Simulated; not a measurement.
# SrHg₂: atom 3 slides by one cell vector c

Computed with DFT, PBEsol, all-electron LAPW, scalar-relativistic.

Command: `dft run input.yaml --threads 4 --pin off --max-ram 6144MiB --backend cpu --events-out ev --progress --plain --runs-dir out` The run took 16 min on 4 threads of Intel(R) Xeon(R) 6975P-C (Granite Rapids), with other jobs on the host, peak memory 3.6 GiB.

```yaml
crystal:
  lattice:
    - [5.0153195696, 0.0, 0.0]
    - [-2.5076597848, 4.3433941554, 0.0]
    - [0.0, 0.0, 4.01641337]
  atoms:
    - { symbol: Sr, position: [0.0, 0.0, 0.0] }
    - { symbol: Hg, position: [0.6666666667, 0.3333333333, 0.5] }
    - { symbol: Hg, position: [0.3333333333, 0.6666666667, 0.5] }
kpoints:
  mp_grid: { grid: [5, 5, 6] }
scf:
  occupations: { method: fermi_dirac, width: 0.05 }
hamiltonian:
  xc: pbesol
  pseudopotentials: { kind: all_electron, lapw: { basis_error: 0.001 } }
output:
  forces: true
neb:
  images: 5
  f_tol: 0.05
  max_iterations: 40
  relax_end_points: true
  final_atoms:
    - { symbol: Sr, position: [0.0, 0.0, 0.0] }
    - { symbol: Hg, position: [0.6666666667, 0.3333333333, 0.5] }
    - { symbol: Hg, position: [0.3333333333, 0.6666666667, 1.5] }
```

No spin–orbit coupling, which matters for the heavy atoms here.

The cell is the one relaxed in the Materials Project (mp-11472); entries there can be hypothetical.

Energies of the images in meV per cell, from the first image of the last iteration (-1153837.6351 eV):

| iteration | image 0 | image 1 | image 2 | image 3 | image 4 | image 5 | image 6 |
| --- | --- | --- | --- | --- | --- | --- | --- |
| 0 | 0 | 261 | 795 | 1073 | 795 | 261 | 0 |
| 1 | 0 | 242 | 765 | 1073 | 765 | 242 | 0 |

(1) Give the energy profile of the last iteration and its highest point.

(2) What are the positions (Å) and forces (eV/Å) of that image?

Answers

(1) 0, 237, 755, 1073, 755, 237, 0 meV; the highest image, number 3, lies 1073 meV over the first. All periodic images of the moving atoms move together, so this isn't the barrier of a lone defect. With so few images, further maxima between them can be missed.

(2) 
```
Sr    0.0000    0.0000    0.0000     0.000   0.000   0.000
Hg    2.5077    1.4478    2.0082     0.000   0.000   0.000
Hg    0.0000    2.8956    4.0164     0.000   0.000   0.000
```
